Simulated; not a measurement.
Input file for the program:

Input:
```yaml
crystal:
  lattice:
    - [-1.58, 1.58, 1.58]
    - [1.58, -1.58, 1.58]
    - [1.58, 1.58, -1.58]
  atoms:
    - { symbol: W, position: [0.0, 0.0, 0.0] }
kpoints:
  mp_grid: { grid: [15, 15, 15] }
basis: { xc_grid: 2 }
hamiltonian:
  xc: pbe
  dispersion: d3bj
  pseudopotentials: { paw: { folder: ./paw }, kind: paw }
scf:
  occupations: { method: gaussian, width: 0.1 }
relax:
  f_tol: 0.02
  max_steps: 150
  cell: {}
output: { eigenvalues: true }
```

Output (shortened):

```
Pseudopotential: W, paw, valence charge 14
Functional definition: PBE
Crystal: 1 atoms, lattice volume = 15.777 Å³
Basis set: ecut = 420 eV, 321 PW (Γ), exchange–correlation on 40×40×40 points (8 copies of the dense FFT grid, shifted against one another)
Bands: 11, of which v1, the nominal top of the filled ones, is band 7 counted from 1 (6 counted from 0)
Symmetry: 48 space group operations
Space group: Im-3m (ITA 229), of the structure as read, at distance tolerance 2.5e-5 Å
k-points: 120 of 3375
SCF iter   1: F=—  HF=-10386.801832 eV  |F-HF|=—  |Δ(HF+E_count)|=         —  Δρ=6.30e-2  dr2=5.32e-1  ethr=3.10e-3  ⟨swp⟩=5.0  Hψ=6881  notcnv=0
preconditioner: auto → none
SCF iter   2: F=—  HF=-10386.617566 eV  |F-HF|=—  |Δ(HF+E_count)|=   1.84e-1  Δρ=2.35e-2  dr2=3.80e-2  ethr=3.10e-3  ⟨swp⟩=2.8  Hψ=3194  notcnv=0  defer=9
SCF iter   3: F=—  HF=-10386.611580 eV  |F-HF|=—  |Δ(HF+E_count)|=   5.99e-3  Δρ=6.87e-3  dr2=2.29e-3  ethr=2.71e-4  ⟨swp⟩=2.8  Hψ=1952  notcnv=0  defer=9
SCF iter   4: F=—  HF=-10386.611503 eV  |F-HF|=—  |Δ(HF+E_count)|=   7.65e-5  Δρ=2.21e-4  dr2=1.73e-6  ethr=1.64e-5  ⟨swp⟩=1.0  Hψ=1311  notcnv=0  defer=9
SCF iter   5: F=—  HF=-10386.611506 eV  |F-HF|=—  |Δ(HF+E_count)|=   2.66e-6  Δρ=3.44e-5  dr2=6.91e-8  ethr=7.14e-10  ⟨swp⟩=6.3  Hψ=6495  notcnv=0
SCF iter   6: F=-10386.611506 eV  HF=-10386.611506 eV  |F-HF|=3.55e-10  |Δ(HF+E_count)|=   1.18e-8  Δρ=2.19e-6  dr2=4.81e-10  ethr=4.94e-10  ⟨swp⟩=2.0  Hψ=4292  notcnv=0
SCF 1 converged in 6 iterations: F = -10386.611506 eV  dr2 = 4.81e-10
relax step   1: F+E_penalty+E_count = -10386.61150592 eV  Δ(F+E_penalty+E_count) = +0.000e0 eV  max|allowed force component| = 0.000e0 eV/Å  Δτ_max = 0.0000 Å  P = +0.061 GPa  Ω = 15.777 Å³  (6 SCF iters, dr2 threshold 1.00e-7 eV, accepted)
Crystal: 1 atoms, lattice volume = 15.788 Å³
iter 1 solved again at ethr=2.45e-10 eV; its pass at ethr=3.10e-3 eV (dr2=3.43e-8 eV) is discarded
SCF iter   1: F=—  HF=-10386.611495 eV  |F-HF|=—  |Δ(HF+E_count)|=         —  Δρ=2.22e-5  dr2=2.26e-8  ethr=2.45e-10  ⟨swp⟩=2.0  Hψ=8630  notcnv=0
preconditioner: auto → none
SCF iter   2: F=-10386.611496 eV  HF=-10386.611496 eV  |F-HF|=1.01e-8  |Δ(HF+E_count)|=   1.56e-7  Δρ=1.12e-5  dr2=5.53e-9  ethr=6.58e-11  ⟨swp⟩=2.1  Hψ=3981  notcnv=0
SCF 2 converged in 2 iterations: F = -10386.611496 eV  dr2 = 5.53e-9
relax step   2: F+E_penalty+E_count = -10386.61149558 eV  Δ(F+E_penalty+E_count) = +1.034e-5 eV  max|allowed force component| = 0.000e0 eV/Å  Δτ_max = 0.0000 Å  P = -0.166 GPa  Ω = 15.788 Å³  energy of the carried Pulay correction = -6.698e-6 eV  (2 SCF …
Crystal: 1 atoms, lattice volume = 15.780 Å³
iter 1 solved again at ethr=3.30e-11 eV; its pass at ethr=3.10e-3 eV (dr2=4.62e-9 eV) is discarded
SCF iter   1: F=—  HF=-10386.611505 eV  |F-HF|=—  |Δ(HF+E_count)|=         —  Δρ=5.09e-6  dr2=1.31e-9  ethr=3.30e-11  ⟨swp⟩=3.1  Hψ=9260  notcnv=0
preconditioner: auto → none
SCF iter   2: F=—  HF=-10386.611505 eV  |F-HF|=—  |Δ(HF+E_count)|=   1.26e-7  Δρ=2.51e-6  dr2=3.09e-10  ethr=9.33e-12  ⟨swp⟩=1.0  Hψ=1320  notcnv=0
SCF iter   3: F=-10386.611505 eV  HF=-10386.611505 eV  |F-HF|=1.82e-12  |Δ(HF+E_count)|=  4.77e-10  Δρ=1.39e-7  dr2=2.29e-12  ethr=1.00e-12  ⟨swp⟩=3.7  Hψ=5176  notcnv=0
SCF 3 converged in 3 iterations: F = -10386.611505 eV  dr2 = 2.29e-12
relax step   3: F+E_penalty+E_count = -10386.61150468 eV  Δ(F+E_penalty+E_count) = +1.233e-6 eV  max|allowed force component| = 0.000e0 eV/Å  Δτ_max = 0.0000 Å  P =  0.000 GPa  Ω = 15.780 Å³  energy of the carried Pulay correction = -1.794e-6 eV  (3 SCF iters, accepted)
Crystal: 1 atoms, lattice volume = 15.780 Å³
iter 1 solved again at ethr=1.94e-9 eV; its pass at ethr=3.10e-3 eV (dr2=2.71e-7 eV) is discarded
SCF iter   1: F=—  HF=-10386.611509 eV  |F-HF|=—  |Δ(HF+E_count)|=         —  Δρ=1.21e-6  dr2=3.05e-11  ethr=1.94e-9  ⟨swp⟩=3.1  Hψ=11031  notcnv=0
preconditioner: auto → none
SCF iter   2: F=-10386.611509 eV  HF=-10386.611509 eV  |F-HF|=1.82e-11  |Δ(HF+E_count)|=   1.24e-7  Δρ=6.04e-7  dr2=7.24e-12  ethr=1.00e-12  ⟨swp⟩=4.0  Hψ=5765  notcnv=0
SCF 4 converged in 2 iterations: F = -10386.611509 eV  dr2 = 7.24e-12
relax step   4: F+E_penalty+E_count = -10386.61150925 eV  Δ(F+E_penalty+E_count) = -4.560e-6 eV  max|allowed force component| = 0.000e0 eV/Å  Δτ_max = 0.0000 Å  P = +0.000 GPa  Ω = 15.780 Å³  stress off target by 6.28e-5 GPa  SCF on the basis re-selected at …
basis re-selected at this cell: Δ(F+E_penalty+E_count) = -4.560e-6 eV, ΔP = +0.000 GPa vs the last step
SCF converged after 2 iterations
Stability not checked: this state was not tested for a lower state beside it, because too few of the mixer's solves of this state at the end of the SCF gave a …
Free energy (F): -10386.611509 eV
Harris-Foulkes:  -10386.611509 eV  (|F-HF|=1.82e-11)
Internal energy: -10386.610161 eV  (E = F + TS)
E sigma→0 (E₀):  -10386.610835 eV
Entropy (-TS):   -0.001348 eV (-1.348 meV/atom)
Fermi energy:    22.508527 eV
--- Per-component energies (eV) ---
  E_band       = -82.724048
  E_kinetic    = 421.999254
  E_local      = -538.059099  (includes V_loc(G=0)·N_el)
  E_nonlocal   = -25.485036
  E_hartree    = 226.468228
  E_xc         = -267.870365
  E_vxc        = -231.561847  (∫ρ·V_xc dr)
  E_paw        = -8577.889235  (= ΣΔE_a)
  E_vpaw       = -162.553918  (= ΣTr[D̂ρ^β])
  E_aug_tail   = 0.000147  (compensation charges beyond the density's cutoff)
  E_ewald      = -1625.075264
  E_disp       = -0.698793  (pairwise vdW)
  E_smearing   = -0.001348  (= −TS)
  E_closure    =  0.000000  (closes the sum)
  Σ components = -10386.611509   (vs F -10386.611509, Δ=0.00e0)
  [band-id]    e_kinetic+e_local+e_nonlocal+2·e_hartree+e_vxc+e_vpaw+e_augmentation_tail = -82.724043   (vs E_band -82.724048, Δ=5.19e-6)
--- Forces (eV/Å), atoms counted from 1 ---
  atom   1  W      0.00000000     0.00000000     0.00000000
  max |Σ_I F_I| component: 0.0 eV/Å
--- Stress (GPa, compression-positive) ---
        0.000063       0.000000       0.000000
        0.000000       0.000063       0.000000
        0.000000       0.000000       0.000063
  P = ⅓ Tr σ = 0.0001 GPa (0.001 kbar)
--- Band table (eV; the first three rows and the last of 120) ---
  k-point 0: bands = ["-51.5988", "-15.1593", "-15.1593", "-15.1593", "12.8697", "21.2866", "21.2866", "21.2866", "24.7984", "24.7984", "37.0511"]
  k-point 1: bands = ["-51.5929", "-15.2207", "-15.1784", "-15.1596", "13.0863", "21.1555", "21.2566", "21.4966", "24.5908", "24.8006", "37.2338"]
  k-point 2: bands = ["-51.5762", "-15.3919", "-15.2321", "-15.1605", "13.7005", "20.8053", "21.1148", "22.1165", "24.2130", "24.8215", "37.6460"]
  k-point 119: bands = ["-51.3614", "-16.0777", "-16.0670", "-16.0670", "16.7157", "16.7475", "27.2108", "27.2108", "27.6195", "30.4424", "31.4538"]
--- Relaxed structure (3 steps of the walk, 2 accepted, 1 SCFs on fresh bases) ---
  F+E_penalty+E_count = -10386.61150925 eV   max|allowed force component| = 0.000e0 eV/Å   (the final SCF, on the basis selected at the relaxed cell)
  cell:  # Å, volume = 15.7802 Å³
    - [-1.5800990636772743, 1.5800990636772743, 1.5800990636772743]
    - [1.5800990636772743, -1.5800990636772743, 1.5800990636772743]
    - [1.5800990636772743, 1.5800990636772743, -1.5800990636772743]
  atoms:
    - { symbol: W, position: [0.0, 0.0, 0.0] }
```

Cost: very roughly 5 core-seconds on shared cores.

The PBE+D3(BJ) relaxation kept the symmetry of its start. No spin polarisation was allowed. The pairwise dispersion correction was not fitted to metals. Scalar-relativistic: spin–orbit coupling is off unless named, which matters more the heavier the elements.

Potentials: the earlier of the program's two PAW sets.

The program is a plane-wave DFT code.
